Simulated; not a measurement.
## MoSi2-type CmRu2

The computed numbers are results of PBE+U (U_eff = 4 eV on Cm 5f), scalar-relativistic (collinear spin) in a plane-wave PAW code at 420 eV, 12×12×12 k-mesh, Gaussian smearing of 0.05 eV; PAW files: the program's generated set soft_2.

```
CELL_PARAMETERS angstrom
-1.58086 1.58086 5.72069
1.58086 -1.58086 5.72069
1.58086 1.58086 -5.72069
ATOMIC_POSITIONS crystal
Cm 0.00000 0.00000 0.00000
Ru 0.30377 0.30377 0.00000
Ru 0.69623 0.69623 0.00000
```

The start was a prototype's sites filled with these elements, not a measured cell.

Magnetic state: ferromagnetic, site spin moments Cm 7.01; Ru -0.22 μB.

The cell is relaxed to zero pressure at this level.

Path: Γ–X–P–N–Γ–M–S | S0–Γ | X–R | G–M, with Γ = (0.000, 0.000, 0.000), X = (0.000, 0.000, 0.500), P = (0.250, 0.250, 0.250), N = (0.000, 0.500, 0.000), M = (0.500, 0.500, -0.500), S = (0.269, 0.731, -0.269), S0 = (-0.269, 0.269, 0.269), R = (-0.038, 0.038, 0.500), G = (0.500, 0.500, -0.038) in reciprocal vectors of the calculation's cell.

Question: Is it a metal or an insulator, and if it has a gap, where are the band edges on this path?

Answer: A metal: bands cross the Fermi level.

Levels between -5 and 3 eV from the Fermi level at the path's named points:
| point | spin | below E_F (eV) | above E_F (eV) |
| --- | --- | --- | --- |
| Γ | up | -4.79 -4.76 -4.76 -4.62 -3.79 -3.58 -2.50 -1.93 -1.83 -1.83 -0.27 -0.27 | 0.36 0.81 1.33 1.36 |
| Γ | down | -3.87 -3.29 -2.60 -1.96 -1.96 -1.46 -0.59 -0.59 | 1.14 1.15 1.24 1.25 2.51 2.79 2.79 |
| X | up | -4.93 -4.91 -4.83 -4.67 -4.53 -3.52 -3.32 -3.04 -2.99 -2.96 -1.35 -0.49 -0.32 | 0.34 0.34 0.54 2.76 |
| X | down | -4.42 -3.76 -3.35 -3.09 -2.78 -2.57 -1.68 -0.70 | 0.06 0.10 0.10 0.64 2.00 2.41 2.75 2.82 |
| P | up | -4.92 -4.92 -4.88 -4.67 -4.21 -4.00 -3.25 -3.25 -2.81 -2.28 -2.28 -0.33 | 0.34 0.34 0.60 0.97 0.97 |
| P | down | -4.26 -4.02 -3.27 -3.27 -2.47 -2.28 -2.28 -0.69 | 0.10 0.10 0.68 1.07 1.07 2.38 2.77 2.77 |
| N | up | -4.99 -4.88 -4.81 -4.76 -4.62 -4.17 -3.61 -3.30 -3.04 -1.90 -1.62 -0.37 -0.02 | 0.53 0.63 1.22 1.30 1.75 2.86 |
| N | down | -4.87 -4.56 -3.38 -3.31 -3.28 -1.99 -1.27 -0.70 | 0.61 0.66 0.72 0.82 1.57 1.91 2.04 2.71 2.80 |
| M | up | -4.80 -4.74 -4.74 -4.34 -2.45 -1.69 -1.69 -0.83 -0.79 -0.79 -0.63 -0.25 | 1.29 2.10 |
| M | down | -4.51 -4.14 -2.61 -1.90 -1.90 -1.06 -0.83 -0.83 -0.46 | 0.70 1.18 2.63 2.71 2.79 2.79 |
| S and S0 | up | -4.98 -4.81 -4.76 -4.69 -4.62 -4.53 -3.29 -3.12 -3.08 -2.38 -1.69 -0.26 | 0.47 0.82 0.93 1.12 1.14 1.23 2.58 |
| S and S0 | down | -4.80 -4.77 -3.43 -3.26 -2.95 -2.27 -1.50 -0.43 | 0.75 0.76 0.76 1.06 1.25 1.77 2.13 2.67 2.75 |
| R and G | up | -4.96 -4.91 -4.83 -4.69 -4.45 -3.64 -3.16 -2.98 -2.97 -2.96 -1.48 -0.60 -0.32 | 0.15 0.35 0.59 2.95 |
| R and G | down | -4.37 -3.81 -3.26 -3.10 -2.78 -2.58 -1.72 -0.71 -0.10 -0.06 | 0.12 0.68 2.15 2.47 2.75 2.82 |

No spin–orbit coupling, a notable omission for heavy elements. The run wasn't fully tested for a lower electronic state. Site moments are of spin, integrated over atomic spheres. The moments were started parallel, and the real magnetic order may be another.

Timing: the run behind this (3 atoms in its input, 2 SCF iterations) took 1.7 min (wall time) on 2 threads (processor not recorded). The program was a development build.
